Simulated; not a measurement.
# All-electron runs on Co

The cell: Co in a typed cell, space group P6_3/mmc, 2 atoms, 10.53 Å³ an atom.

```
Co
1.0
     2.46528    0.00000    0.00000
    -1.23264    2.13500    0.00000
     0.00000    0.00000    4.00165
Co
2
Direct
  0.33333 0.66667 0.25000
  0.66667 0.33333 0.75000
```

Calculated by all-electron LAPW (development build of 0.2): PBE, scalar-relativistic, point nuclei, basis target 0.25 meV an atom. Sampling: 12×12×7 Γ-centred k-points, Fermi–Dirac smearing of 0.0612 eV. Collinear spin, started from 1.8, 1.8 μB on the atoms as listed. Open d or f shells end in the lowest state reached from this start, which needn't be the ground state. Atoms are numbered as listed.

All forces vanish by symmetry or stay under 0.004 eV/Å.

Pressure 7.05 GPa; stress xx yy zz yz xz xy (GPa, compression positive): 7.71 7.71 5.74 0.00 0.00 0.00.

Absolute spin moment 3.50 μB a cell, net 3.18; in the spheres Co1 1.64, Co2 1.64.

Problem. Against the first run, what changes with Dirac core shells (Co 2p) and a basis target of 0.025 meV?

Solution. The pressure goes from 7.05 to 7.06 GPa (+0.004). Absolute spin moment 3.50 μB a cell, net 3.18; in the spheres Co1 1.64, Co2 1.64.

Of two timed runs behind this (PBE single point; inputs of 2 atoms), the shorter needed 39 s of wall time and the longer 78 s, on one thread (processor not recorded). Launch command: `dft run in.yaml --backend cpu --pin off --plain --threads 1 --events-out e.ndjson --runs-dir o`. The hosts were shared, so the times are rough.
